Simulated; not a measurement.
SnGeSe2 (ordering on rocksalt) by several functionals

All numbers come from a plane-wave code. Simulation only: non-magnetic, and no claim that this is the phase found in nature.

The cell is SnGeSe2 as one 4-atom ordering (P4/mmm) on the rocksalt lattice; cell and atoms were relaxed with r2SCAN. It is tetragonal, P4/mmm (No. 123); a = 4.118 Å, c = 5.842 Å in the conventional setting, 24.77 Å³ an atom. Ge is surrounded by 6 Se at 2.91–2.92 Å; Se is surrounded by 4 Sn at 2.91 Å and 2 Ge at 2.92 Å; Sn is surrounded by 6 Se at 2.91–2.92 Å; Se is surrounded by 4 Ge at 2.91 Å and 2 Sn at 2.92 Å.

```
CELL_PARAMETERS angstrom
4.11842 0.00000 0.00000
0.00000 4.11842 0.00000
0.00000 0.00000 5.84242
ATOMIC_POSITIONS crystal
Ge 0.00000 0.00000 0.00000
Se 0.00000 0.00000 0.50000
Sn 0.50000 0.50000 0.50000
Se 0.50000 0.50000 0.00000
```

Band edges at fixed r2SCAN geometry:
```csv
level,k mesh,gap (eV),kind,edges,least direct gap (eV),rough cost
PBE,6×6×4,none (overlap 0.15),–,–,–,14 core-seconds
PBE+SOC,6×6×4,none (overlap 0.14),–,–,–,70 core-seconds
r2SCAN,6×6×4,none (overlap 0.11),–,–,–,20 core-seconds
HSE06,4×4×4,0,–,–,–,4 core-minutes
```
All runs use a smearing of 0.02 eV.
Wave cutoffs: 420 eV, 500 eV (r2SCAN).
Points off the special ones are mesh points or PBE's searched band edges, reused at the other levels.
Costs come from shared machines and give only the order; PBE's includes the band path. The runs had 2 threads of Arm Neoverse V1 (shared host).

With HSE06 the valence top at Z–R (0.80 of the way from Z) and the conduction bottom at R reach the same energy, so the least gap is zero; the least direct gap is 0.05 eV. PBE+SOC gives no gap: the lowest nominally empty band dips 0.14 eV below the top of the last filled one (its bottom at R, the top at Z–R (0.80 of the way from Z)), so the cell is a metal or semimetal at this level.

No level opens a gap.

Only the levels marked +SOC include spin-orbit coupling.

The meshes of the hybrids are coarse, so their gaps aren't converged to the digits shown.
